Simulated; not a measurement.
WSe2 (CdI2 type, space group No. 164), PBE in a plane-wave PAW code, all energies at zero smearing, with the estimated change up to a 700 eV cutoff added, with one set of potentials and settings (totals compare only within such a set). Cell of 3 atoms (1 W, 2 Se): -21323.897 eV.

| element | reference phase | E (eV/atom) |
|---|---|---|
| W | Im-3m, 1 atoms in the cell | -10384.8193 |
| Se | P3_121, 3 atoms in the cell | -5469.0798 |

Formation energy per atom, worked out: (-21323.897 − 1×(-10384.8193) − 2×(-5469.0798))/3 = -0.306 eV/atom (-30 kJ per mol of atoms), at 0 K, without zero-point energy or fitted corrections.

Space group P-3m1 (CdI2 type). The cell is a constructed one: a structure type filled with these elements; the Crystallography Open Database copy checked does not list it. It is not the phase usual at ambient conditions (space group No. 194). The PBE relaxation kept the symmetry of its start; its stability against distortions is not shown here. No spin polarisation was allowed. A crystal of weakly bound layers computed without a dispersion correction: the cell and the soft elastic constants depend strongly on that. The references are the lowest solids computed at this level, not always the standard phases. Spin–orbit coupling is left out wherever it is not named.

Potentials: the later of the program's two PAW sets.
